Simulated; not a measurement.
A run. Input:

Input:
```yaml
crystal:
  lattice:
    - [3.1387395546, 0.0, 0.0]
    - [-1.5693697773, 2.7182281901, 0.0]
    - [0.0, 0.0, 13.5517734314]
  atoms:
    - { symbol: Nb, position: [0.6666666667, 0.3333333333, 0.9099047913] }
    - { symbol: Nb, position: [0.3333333333, 0.6666666667, 0.0900952087] }
    - { symbol: Nb, position: [0.3333333333, 0.6666666667, 0.4099047913] }
    - { symbol: Nb, position: [0.6666666667, 0.3333333333, 0.5900952087] }
    - { symbol: Ga, position: [0.6666666667, 0.3333333333, 0.25] }
    - { symbol: Ga, position: [0.3333333333, 0.6666666667, 0.75] }
    - { symbol: C, position: [0.0, 0.0, 0.0] }
    - { symbol: C, position: [0.0, 0.0, 0.5] }
kpoints:
  mp_grid: { grid: [15, 15, 3] }
  band_path:
    path:
      - [[0.0, 0.0, 0.0], [0.5, 0.0, 0.0], [0.3333333333, 0.3333333333, 0.0], [0.0, 0.0, 0.0], [0.0, 0.0, 0.5], [0.5, 0.0, 0.5], [0.3333333333, 0.3333333333, 0.5], [0.0, 0.0, 0.5]]  # Γ-M-K-Γ-A-L-H-A
      - [[0.5, 0.0, 0.5], [0.5, 0.0, 0.0]]  # L-M
      - [[0.3333333333, 0.3333333333, 0.5], [0.3333333333, 0.3333333333, 0.0]]  # H-K
    npoints: 12
hamiltonian:
  xc: r2scan
  pseudopotentials: { paw: { folder: ./paw }, kind: paw }
scf:
  n_extra_bands: 16
  convergence: { dr2_threshold: 0.0000000001 }
  occupations: { method: gaussian, width: 0.05 }
checkpoint: { write: metal.run }
output:
  forces: true
  stress: true
  eigenvalues: true
  cutoff_correction: 700 eV
  dos:
    e_range: [-15.0, 12.0]
    de: 0.05
    nscf_kmesh: { grid: [23, 23, 5] }
    projected: { site_lists: { cell: [C, Ga, Nb] } }
```

Output (shortened):

```
Pseudopotential: Nb, paw, valence charge 13
Pseudopotential: Ga, paw, valence charge 13
Pseudopotential: C, paw, valence charge 4
Functional definition: r2SCAN
Crystal: 8 atoms, lattice volume = 115.621 Å³
Basis set: ecut = 500 eV, 2905 PW (Γ), exchange–correlation on 96×96×400 points (64 copies of the dense FFT grid, shifted against one another)
Bands: 59, of which v1, the nominal top of the filled ones, is band 43 counted from 1 (42 counted from 0)
Symmetry: 24 space group operations
Space group: P63/mmc (ITA 194), of the structure as read, at distance tolerance 4.9e-5 Å
k-points: 54 of 675
SCF iter   1: F=—  HF=-26347.640845 eV  |F-HF|=—  |Δ(HF+E_count)|=         —  Δρ=1.03e-1  dr2=1.86e1  dr2_τ=1.34e0  ethr=3.10e-3  ⟨swp⟩=5.8  Hψ=11947  notcnv=0  defer=105
preconditioner: auto → Kerker (q_TF=auto, 2.597 Å⁻¹)
SCF iter   2: F=—  HF=-26343.606094 eV  |F-HF|=—  |Δ(HF+E_count)|=    4.03e0  Δρ=4.19e-2  dr2=2.37e0  dr2_τ=3.77e-1  ethr=3.10e-3  ⟨swp⟩=2.5  Hψ=6118  notcnv=0  defer=485
SCF iter   3: F=—  HF=-26343.283660 eV  |F-HF|=—  |Δ(HF+E_count)|=   3.22e-1  Δρ=1.58e-2  dr2=1.65e-1  dr2_τ=1.18e-2  ethr=2.76e-3  ⟨swp⟩=2.6  Hψ=5018  notcnv=0  defer=479
SCF iter   4: F=—  HF=-26343.337539 eV  |F-HF|=—  |Δ(HF+E_count)|=   5.39e-2  Δρ=3.08e-3  dr2=7.47e-3  dr2_τ=2.34e-4  ethr=1.92e-4  ⟨swp⟩=2.2  Hψ=5237  notcnv=0  defer=492
SCF iter   5: F=—  HF=-26343.339331 eV  |F-HF|=—  |Δ(HF+E_count)|=   1.79e-3  Δρ=1.05e-3  dr2=2.09e-3  dr2_τ=3.93e-5  ethr=8.68e-6  ⟨swp⟩=2.0  Hψ=4436  notcnv=0  defer=492
SCF iter   6: F=—  HF=-26343.339177 eV  |F-HF|=—  |Δ(HF+E_count)|=   1.54e-4  Δρ=3.57e-4  dr2=1.70e-4  dr2_τ=6.27e-6  ethr=2.43e-6  ⟨swp⟩=2.0  Hψ=4141  notcnv=0  defer=492
SCF iter   7: F=—  HF=-26343.339252 eV  |F-HF|=—  |Δ(HF+E_count)|=   7.48e-5  Δρ=1.28e-4  dr2=3.17e-5  dr2_τ=1.11e-6  ethr=1.97e-7  ⟨swp⟩=2.0  Hψ=4123  notcnv=0  defer=492
SCF iter   8: F=—  HF=-26343.339265 eV  |F-HF|=—  |Δ(HF+E_count)|=   1.30e-5  Δρ=3.10e-5  dr2=8.99e-7  dr2_τ=4.63e-8  ethr=3.69e-8  ⟨swp⟩=2.0  Hψ=4114  notcnv=0  defer=492
SCF iter  12: F=-26343.339263 eV  HF=-26343.339263 eV  |F-HF|=5.09e-11  |Δ(HF+E_count)|=   1.01e-9  Δρ=2.28e-7  dr2=5.91e-11  dr2_τ=8.13e-13  ethr=1.00e-12  ⟨swp⟩=9.8  Hψ=16509  notcnv=0
SCF 1 converged in 12 iterations: F = -26343.339263 eV  dr2 = 5.91e-11
NSCF: frozen V_eff on 111 k-points
NSCF: frozen V_eff on 168 k-points
SCF converged after 12 iterations
Free energy (F): -26343.339263 eV
Harris-Foulkes:  -26343.339263 eV  (|F-HF|=5.09e-11)
Internal energy: -26343.332998 eV  (E = F + TS)
E sigma→0 (E₀):  -26343.336131 eV
Entropy (-TS):   -0.006265 eV (-0.783 meV/atom)
Estimated correction to a cutoff of 700 eV: -0.016660 eV
Fermi energy:    16.061503 eV
--- Per-component energies (eV) ---
  E_band       = -315.526208
  E_kinetic    = 1885.037079
  E_local      = -5096.978315  (includes V_loc(G=0)·N_el)
  E_nonlocal   = 233.387743
  E_hartree    = 2527.103046
  E_xc         = -848.829645
  E_vxc        = -1135.319227  (∫ρ·V_xc dr)
  E_paw        = -16605.723546  (= ΣΔE_a)
  E_vpaw       = -1324.550616  (= ΣTr[D̂ρ^β])
  E_aug_tail   = 0.000136  (compensation charges beyond the density's cutoff)
  E_vtau       = 68.691143  (kinetic-family band-sum trace: ∫τ·v_τ [+ j·A + Jᵃ·Aᵃ] dr)
  E_ewald      = -8435.204097
  E_core_change = -2.125399  (= ΣΔE_core)
  E_smearing   = -0.006265  (= −TS)
  E_closure    =  0.000000  (closes the sum)
  Σ components = -26343.339263   (vs F -26343.339263, Δ=0.00e0)
  [band-id]    e_kinetic+e_local+e_nonlocal+2·e_hartree+e_vxc+e_vpaw+e_augmentation_tail+e_vtau = -315.525964   (vs E_band -315.526208, Δ=2.45e-4)
--- Forces (eV/Å), atoms counted from 1 ---
  atom   1  Nb     0.00000000     0.00000000    -0.00021888
  atom   2  Nb     0.00000000     0.00000000     0.00021888
  atom   3  Nb     0.00000000     0.00000000    -0.00021888
  atom   4  Nb     0.00000000     0.00000000     0.00021888
  atom   5  Ga     0.00000000     0.00000000     0.00000000
  atom   6  Ga     0.00000000     0.00000000     0.00000000
  atom   7  C      0.00000000     0.00000000     0.00000000
  atom   8  C      0.00000000     0.00000000     0.00000000
  max |Σ_I F_I| component: 7.40e-17 eV/Å
--- Stress (GPa, compression-positive) ---
        0.006112       0.000000       0.000000
        0.000000       0.006112       0.000000
        0.000000       0.000000       0.000142
  P = ⅓ Tr σ = 0.0041 GPa (0.041 kbar)
--- Band table (eV; the first three rows and the last of 54) ---
  k-point 0: bands = ["-41.0638", "-41.0634", "-40.9701", "-40.9697", "-16.8193", "-16.8072", "-16.1962", "-16.1823", "-16.0892", "-16.0892", "-16.0889", "-16.0889", "-16.0225", "-16.0225", "-16.0222", "-16.0222", "0.9933", "0.9933", "0.9934", "0.9934", …
  k-point 1: bands = ["-41.0637", "-41.0635", "-40.9700", "-40.9698", "-16.8164", "-16.8103", "-16.1926", "-16.1857", "-16.0892", "-16.0892", "-16.0890", "-16.0890", "-16.0224", "-16.0224", "-16.0223", "-16.0223", "0.9933", "0.9933", "0.9934", "0.9934", …
  k-point 2: bands = ["-41.0594", "-41.0590", "-40.9674", "-40.9670", "-16.8110", "-16.7992", "-16.2070", "-16.1944", "-16.1112", "-16.1098", "-16.0999", "-16.0997", "-16.0490", "-16.0485", "-16.0255", "-16.0252", "0.9910", "0.9910", "1.0000", "1.0001", …
  k-point 53: bands = ["-40.9239", "-40.9239", "-40.9237", "-40.9237", "-16.6847", "-16.6846", "-16.6310", "-16.6310", "-16.6292", "-16.6292", "-16.4361", "-16.4360", "-16.2359", "-16.2359", "-16.2315", "-16.2315", "1.0345", "1.0363", "1.0424", "1.0424", …
```

Cost: around 2.5 core-minutes (rough) on shared cores.

Space group P6_3/mmc. The workflow started from a Materials Project entry (that database holds measured and hypothetical structures alike); the Crystallography Open Database copy checked does not list it. Whether it is the stable phase at ambient conditions was not checked. The r²SCAN relaxation kept the symmetry of its start; its stability against distortions is not shown here. The run is not spin-polarised. Scalar-relativistic: spin–orbit coupling is off unless named, which matters more the heavier the elements.

Potentials: the earlier of the program's two PAW sets. The files were generated under PBE; for other functionals the program regenerates the frozen cores, and for LDA and PBEsol the local potential too.

The program is a plane-wave DFT code.
